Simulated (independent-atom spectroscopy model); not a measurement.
X-ray reflectivity of CeO₂ / GaAs

Simulated: specular X-ray reflectivity by Parratt recursion with Névot-Croce roughness and Henke factors; no beam divergence or background; θ is the grazing angle of incidence, not 2θ. Photon energy 8047.8 eV; layers from the top.

```
layer  density (g/cm³)  thickness (nm)  roughness of its top (nm)
 CeO₂             6.72            13.4                       0.38
 GaAs             5.32       substrate                       0.84
```

| θ (°) | log₁₀ R |
| --- | --- |
| 0.1 | -0.04 |
| 0.15 | -0.06 |
| 0.2 | -0.09 |
| 0.25 | -0.13 |
| 0.3 | -0.22 |
| 0.35 | -0.49 |
| 0.4 | -0.87 |
| 0.45 | -1.39 |
| 0.5 | -1.77 |
| 0.55 | -1.83 |
| 0.6 | -1.91 |
| 0.65 | -2.10 |
| 0.7 | -2.38 |
| 0.75 | -2.65 |
| 0.8 | -2.73 |
| 0.85 | -2.73 |
| 0.9 | -2.78 |
| 0.95 | -2.93 |
| 1 | -3.13 |
| 1.05 | -3.31 |
| 1.1 | -3.39 |
| 1.15 | -3.40 |
| 1.2 | -3.43 |
| 1.25 | -3.53 |
| 1.3 | -3.67 |
| 1.35 | -3.82 |
| 1.4 | -3.91 |
| 1.45 | -3.94 |
| 1.5 | -3.97 |
| 1.55 | -4.04 |
| 1.6 | -4.14 |
| 1.65 | -4.26 |
| 1.7 | -4.35 |
| 1.75 | -4.40 |
| 1.8 | -4.45 |
| 1.85 | -4.50 |
| 1.9 | -4.58 |
| 1.95 | -4.67 |
| 2 | -4.75 |
| 2.05 | -4.82 |

The reflectivity stays below one half from 0.35° on. Away from its ends the grid shows no minima deeper than 0.02 in log₁₀ R, and log₁₀ R is -4.8 at 2.05°.
